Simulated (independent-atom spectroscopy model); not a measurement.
Model calculation of the angle-resolved photoelectron peak ratio of a uniform film on a substrate, with effective attenuation lengths from TPP-2M inelastic mean free paths (nominal band gaps) corrected for elastic scattering by the single-scattering albedo, Dirac-Hartree-Slater cross sections, magic-angle geometry in the dipole approximation. Angles are from the surface normal. Film Al (2.44 g/cm³) on Si (2.33 g/cm³), photon energy 5414.7 eV, peaks Al 1s (film) and Si 1s (substrate).

Attenuation lengths: 6.99 nm for the film peak in the film, 6.55 nm for the substrate peak in the film and 6.42 nm in the substrate.

Question: The model is R = R∞·[1 − exp(−d/(L_f cos θ))]/exp(−d/(L_s cos θ)), with L_f and L_s the lengths of the film and substrate peaks in the film, and R∞ = 0.9011 the ratio of the two bulk signals. How thick is the film?

```
emission angle (°)  film/substrate ratio
                 0                  7.87
                10                  8.19
                20                  9.28
                30                  11.6
                40                  16.9
                45                  21.9
                50                  30.7
                55                  47.8
```

Answer: d = 15 nm. At normal emission 1 − exp(−d/L_f) = 0.883 and exp(−d/L_s) = 0.101, which gives R ≈ 7.87.
